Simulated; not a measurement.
SiO$_{2}$:
Space group P6₂22 (No. 180); a = b = 5.0594 Å, c = 5.5408 Å, α = β = 90.00°, γ = 120.00°

```
atom  site  symmetry       x       y       z
----  ----  --------  ------  ------  ------
Si      3c       222  0.5000  0.0000  0.0000
O       6j       ..2  0.4165  0.2082  0.1667
```

Relaxed at zero pressure with plane-wave PAW r²SCAN.

The volume is raised by 3 % and shape and atoms relax at that volume. What pressure results, and how do the axes share the change?

-4.1 GPa; a 1.1 %, b 1.1 %, c 0.8 %; the energy rises by 5 meV/atom.

The gap sampled on the k-mesh is 6.29 eV before. And after?

6.16 eV.

Give the new structure.


Space group P6₂22 (No. 180); a = 5.1145 Å, b = 5.1145 Å, c = 5.5848 Å, α = 90.00°, β = 90.00°, γ = 120.00°

```json
[
 {"atom": "Si", "site": "3c", "symmetry": "222", "x": "0.5000", "y": "0.0000", "z": "0.0000"},
 {"atom": "O", "site": "6j", "symmetry": "..2", "x": "0.4213", "y": "0.2106", "z": "0.1667"}
]
```

The phase is kept; no other phase was compared at this pressure.

Space group P6_222. This is a known high-temperature phase of the composition, computed here at zero pressure and temperature. The cell was relaxed with r²SCAN under the symmetry of its start; whether a distortion lowers the energy is not shown.

Potentials: the later of the program's two PAW sets.
